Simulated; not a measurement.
The cell whose phonons are given is a generated cell of NbAs: the first start was made by placing the elements on the sites of a structure type, and the end was not matched to a known phase here, so it may be hypothetical.

Phonons of a relaxed structure of NbAs by density-functional perturbation theory (low response-accuracy setting, no LO–TO term) at Γ and zone-boundary points with q components 0 or ½ of the primitive reciprocal vectors. Method: PBE (plane waves to 420 eV, PAW, scalar-relativistic). Γ-centred k-mesh 12×12×12, Fermi–Dirac smearing 0.05 eV. The values are rounded to 5 cm⁻¹, and ×2 or ×3 counts modes that are equal after rounding (the pairs at 240 cm⁻¹ at M and A are not degenerate); in metals and narrow-gap cells they move by 10 % and more with mesh and smearing.

```
NbAs
1.0
    3.42516     0.00000     0.00000
   -1.71258     2.96628     0.00000
    0.00000     0.00000     3.48746
Nb As
1 1
Direct
  0.00000   0.00000   0.00000
  0.66667   0.33333   0.50000
```

Space group P-6m2 (No. 187), AFLOW prototype AB_hP2_187_d_a (B_h, as in WC).

```json
[
 {"q": "Γ", "wavenumbers (cm⁻¹; i marks imaginary)": "0 (×3), 250, 260 (×2)"},
 {"q": "M (½, 0, 0)", "wavenumbers (cm⁻¹; i marks imaginary)": "105, 190, 210, 240 (×2), 245"},
 {"q": "A (0, 0, ½)", "wavenumbers (cm⁻¹; i marks imaginary)": "175 (×2), 195 (×2), 240 (×2)"},
 {"q": "L (½, 0, ½)", "wavenumbers (cm⁻¹; i marks imaginary)": "135, 145, 200, 210, 270, 280"}
]
```

No instability shows at these points (nothing beyond 15i cm⁻¹, the threshold used here). Other wavevectors were not sampled, so this does not prove stability.

The run was not spin-polarised.
